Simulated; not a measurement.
The relaxed structure here is a generated cell of CdTe: the first start was made by placing the elements on the sites of a structure type, and the end was not matched to a known phase here, so it may be hypothetical. Known forms of CdTe include space group No. 216.

One stationary structure of CdTe. Space group Fd-3m (No. 227), AFLOW prototype AB_cF16_227_a_b (B32, as in NaTl). All values below come from r2SCAN (plane waves to 500 eV, PAW, scalar-relativistic).

```xyz
4
Lattice="0.0000 3.7787 3.7787 3.7787 0.0000 3.7787 3.7787 3.7787 0.0000" Properties=species:S:1:pos:R:3 pbc="T T T"
Cd     5.6680     5.6680     5.6680
Cd     3.7787     3.7787     3.7787
Te     0.0000     0.0000     0.0000
Te     1.8893     1.8893     1.8893
```

```json
{
 "volume_per_atom": "26.98 Å³",
 "density": "7.39 g/cm³",
 "band_gap": "no gap (metallic)",
 "Density of states at the Fermi level": "about 0.43 states/eV/atom (0.05 eV Fermi–Dirac broadening, 11×11×11 k-mesh)",
 "shortest_distances": "Cd–Cd 3.27 Å; Cd–Te 3.27 Å; Te–Te 3.27 Å",
 "k-mesh": "11×11×11"
}
```

Band energies at high-symmetry points (eV from the Fermi level; labels of this space group; no spin-orbit coupling), from −5 eV up to 4.9 eV:

| point | energies |
|---|---|
| Γ | -3.14 -3.14 -3.14 -3.07 -1.66 -1.66 -1.66 2.40 2.40 2.40 2.44 |
| X | -4.89 -4.89 -4.22 -4.22 0.83 0.83 1.23 1.23 3.91 3.91 |
| U | -4.57 -4.04 -2.05 -0.52 0.02 0.34 2.30 2.84 3.88 |
| K | -4.57 -4.04 -2.05 -0.52 0.02 0.34 2.30 2.84 3.88 |
| L | -3.68 -3.68 -1.29 -1.29 -0.89 0.22 0.80 3.28 3.28 |
| W | -2.23 -2.23 -1.16 -1.16 1.57 1.57 3.82 3.82 |

No spin polarisation in the result.

The run could not lose the symmetry of its start, so the end can be a saddle point.

All atoms sit on sites fixed by symmetry, so only the cell could relax.
